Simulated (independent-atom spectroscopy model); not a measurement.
Simulated ion backscattering from a thin film (Rutherford cross sections with L'Ecuyer screening, mean atomic weights, no energy loss or resonances); ideal resolution, and atoms about as light as the ion give no peak. Conditions: 0.3 MeV ¹H ions, scattering angle 120°.

Question: Which composition gives this spectrum?

```
energy (keV)  relative intensity
       268.2                 1.2
       284.9                42.9
       294.9               100.0
```

In this model the signal per atom, relative to the largest, is 0.0350 for the peak at 268.2, 0.161 for the peak at 284.9, 1.00 for the peak at 294.9.

A. LuAl₂Ni
B. LuAlNi
C. Lu₃AlNi₈
D. LuAl₃Ni₂

Answer: C. Assignments: 268.2 Al, 284.9 Ni, 294.9 Lu. Intensity over signal per atom gives Al 1.2/0.0350 ≈ 33, Ni 42.9/0.161 ≈ 270, Lu 100.0/1.00 ≈ 100, in the ratio 1 : 8 : 3.
